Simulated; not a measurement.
Input and command of a plane-wave DFT calculation:

```yaml
crystal:
  lattice:
    - [0.0, 3.8886660405, 3.8886660405]
    - [3.8886660405, 0.0, 3.8886660405]
    - [3.8886660405, 3.8886660405, 0.0]
  atoms:
    - { symbol: Na, position: [0.75, 0.75, 0.75] }
    - { symbol: Na, position: [0.5, 0.5, 0.5] }
    - { symbol: Pt, position: [0.125, 0.125, 0.125] }
    - { symbol: Pt, position: [0.625, 0.125, 0.125] }
    - { symbol: Pt, position: [0.125, 0.125, 0.625] }
    - { symbol: Pt, position: [0.125, 0.625, 0.125] }
basis:
  ecutwfc: 420
kpoints:
  mp_grid: { grid: [8, 8, 8] }
hamiltonian:
  xc: pbesol
scf:
  occupations: { method: gaussian, width: 0.1 }
output:
  forces: true
  stress: true
  eigenvalues: true
```

```bash
dft run input.yaml --threads 1 --pin off --max-ram 2560MiB --backend cpu --events-out ev --progress --plain --runs-dir out
```

Processor: Arm Neoverse V2, 1 thread, on a host shared with other jobs.

Q: How long does it run, and how much memory does it take?

A: About 7.3 s on 1 thread of Arm Neoverse V2, with other jobs on the host, peak memory 0.43 GiB. It solves 54 bands at 29 k points (the mesh reduced by symmetry) with about 2277 plane waves, in 6 SCF iterations.
